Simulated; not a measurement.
Ti (space group P6/mmm)

```xyz
3
Lattice="4.5145 0.0000 0.0000 -2.2572 3.9096 0.0000 0.0000 0.0000 2.7992" Properties=species:S:1:pos:R:3 pbc="T T T"
Ti     0.0000     0.0000     0.0000
Ti     0.0000     2.6064     1.3996
Ti     2.2572     1.3032     1.3996
```

The slice is a (-1 1 0 0) plane (indices of the conventional cell) through the point (0.667, 0.333, 0.500) (fractional), spanned by u = [001] and v = [110] in vectors of this cell: u (2.80 Å) and v (4.51 Å, at 90° to u). It covers one period; positions are fractions (u, v).

Computed with PBEsol (plane waves to 420 eV, PAW, scalar-relativistic). k mesh 12×12×17. Near the nuclei the fields are pseudised (PAW); where an atom keeps semicore shells as valence, they peak there. This structure of Ti comes from the Materials Project and wasn't matched to a measured cell, so whether it has been observed is unchecked; the measured ambient cells at hand have space group No. 194 or 229. Ti is run without spin polarisation. Ti was relaxed with its symmetry unable to fall.

Question: What is the ELF at the midpoint of the shortest Ti–Ti line in this plane (2.80 Å)?

Answer: 0.2.

Question: What is the valence density on the shortest Ti–Ti line in this plane (2.80 Å), at its midpoint?

Answer: 0.20 e/Å³.

Question: Predict the map of the electrostatic potential energy of an electron, from the cell's mean on the slice.

Answer: 
```
|xxxxxxxxxxxx..====..xxxxxxxxxx|
|xxxxxxxxxx  --++++--  xxxxxxxx|
|xxxxxxxxxx  ++####++  xxxxxxxx|
|xxxxxxxx  ==##%%%%##==  xxxxxx|
|xxxx  ..==**%%@@@@%%**==..  xx|
|..::--++**%%@@@@@@@@%%**++--::|
|++++**##%%@@@@@@@@@@@@%%##**++|
|######%%%%%%@@@@@@@@%%%%%%####|
|######%%%%%%%%%%%%%%%%%%%%####|
|##############################|
|**########************########|
|******************************|
|**########************########|
|##############################|
|######%%%%%%%%%%%%%%%%%%%%####|
|######%%%%%%@@@@@@@@%%%%%%####|
|++++**##%%@@@@@@@@@@@@%%##**++|
|..::--++**%%@@@@@@@@%%**++--::|
|xxxx  ..==**%%@@@@%%**==..  xx|
|xxxxxxxx  ==##%%%%##==  xxxxxx|
|xxxxxxxxxx  ++####++  xxxxxxxx|
|xxxxxxxxxx  --++++--  xxxxxxxx|
|xxxxxxxxxxxx..====..xxxxxxxxxx|
|xxxxxxxxxxxx..====..xxxxxxxxxx|
```
Scale: ten equal steps from 1.00 (start of ' ') to 9.29 (end of '@'), in the order ' .:-=+*#%@'. Values: electrostatic potential energy of an electron, from the cell's mean, in eV. The map has 15 points along u (two characters each, u = 0 at the left) and 24 along v (v = 0 in the bottom row). Points within 1 Å of a nucleus are blanked (x), as the pseudised field means little there. Values under 1 eV are set to 1. The zero, the cell's mean, hangs on the PAW cores.
